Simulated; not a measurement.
Rb2FeF4 in space group I4/mmm (No. 139; Rb on 4e, Fe on 2a, F on 4e, F on 4c) under volume change, DFT-r²SCAN with PAW potentials, shape and atoms relaxed at each volume.

| V (Å³/atom) | E − E(relaxed) (meV/atom) | P (GPa) | gap on the k-mesh (eV) |
|---|---|---|---|
| 15.702 | 23.8 | 5.47 | 1.29 |
| 16.219 | 9.8 | 3.26 | 1.33 |
| 16.737 | 2.3 | 1.45 | 1.36 |
| 17.255 | 0.0 | 0.00 | 1.40 |
| 17.772 | 1.9 | -1.17 | 1.43 |
| 18.290 | 7.2 | -2.04 | 1.45 |

What does a third-order Birch–Murnaghan fit give for V₀, B₀ and B′?

V₀ = 17.26 Å³/atom, B₀ = 42.8 GPa, B′ = 6.5.

How does the gap respond to pressure near equilibrium?

dE_g/d ln V ≈ 1.0 eV, so dE_g/dP = −(dE_g/d ln V)/B₀ ≈ -24 meV/GPa (for the gap sampled on this mesh).

The first step of the workflow began from a Materials Project structure, measured or hypothetical; the Crystallography Open Database copy checked does not list it. Whether it is the stable phase at ambient conditions was not checked. The r²SCAN relaxation kept the symmetry of its start, as lowered by the spin order; its stability against distortions is not shown here. The final state is antiferromagnetic, chosen from 5 collinear starts compared on coarse meshes (ties went to the first, and starts can fall back to one state), not a proven ground state. Other orbital occupations within this spin state were not tried. No Hubbard U is applied. Spin–orbit coupling is left out wherever it is not named.

Potentials: the later of the program's two PAW sets.
